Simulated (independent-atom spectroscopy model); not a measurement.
Simulated ion backscattering from a thin film (Rutherford cross sections with L'Ecuyer screening, mean atomic weights, no energy loss or resonances); ideal resolution, and atoms about as light as the ion give no peak. Conditions: 2 MeV ⁷Li ions, scattering angle 170°.

Q: Which composition gives this spectrum?

| energy (keV) | relative intensity |
| --- | --- |
| 309 | 4.6 |
| 991 | 10.3 |
| 1211 | 11.9 |
| 1722 | 100.0 |

In this model the signal per atom, relative to the largest, is 0.00766 for the peak at 309, 0.0684 for the peak at 991, 0.119 for the peak at 1211, 1.00 for the peak at 1722.

A. Ca₃Fe₂Re₂O₁₂
B. Ca₂Fe₂ReO₁₄
C. Ca₂FeReO₆
D. CaFeReO₆

A: A. Assignments: 309 O, 991 Ca, 1211 Fe, 1722 Re. Intensity over signal per atom gives O 4.6/0.00766 ≈ 600, Ca 10.3/0.0684 ≈ 150, Fe 11.9/0.119 ≈ 100, Re 100.0/1.00 ≈ 100, in the ratio 12 : 3 : 2 : 2.
